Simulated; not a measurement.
One crystal and one scan (energy against volume) at two levels, PBE (plane waves to 420 eV, PAW, scalar-relativistic) and r2SCAN (plane waves to 500 eV, PAW, scalar-relativistic), each from its own relaxed cell and on its own mesh.

The crystal is FeS₂ (pyrite type, space group Pa-3); the cell is scaled evenly about its relaxed volume V₀.

The energy includes the smearing's −TS. FeS2 is run without spin polarisation. FeS2 was relaxed with its symmetry unable to fall. The PAW data are the program's earlier set. Both scans cover V/V₀ from 0.840 to 1.160.

```
quantity                                                 run 1  run 2
-------------------------------------------------------  -----  -----
Pressure at the smallest volume (GPa)                     41.2   41.4
Energy cost of the largest compression (meV/atom)        228.9  229.9
Energy cost of the largest expansion (meV/atom)          121.5  123.5
Bulk modulus B₀ (third-order Birch-Murnaghan fit) (GPa)  154.7  156.4
```

Which run is which level?

Run 2 is PBE, run 1 is r2SCAN. PBE gives the higher value for: energy cost of the largest expansion. They agree on: pressure at the smallest volume (within 1.5 %); energy cost of the largest compression (within 1.5 %); bulk modulus B₀ (within 1.5 %). Neither level is exact: the differences show how much the result hangs on the functional.

(A scan under strain: stresses follow from slopes of the energy per volume, elastic moduli from its curvatures.)
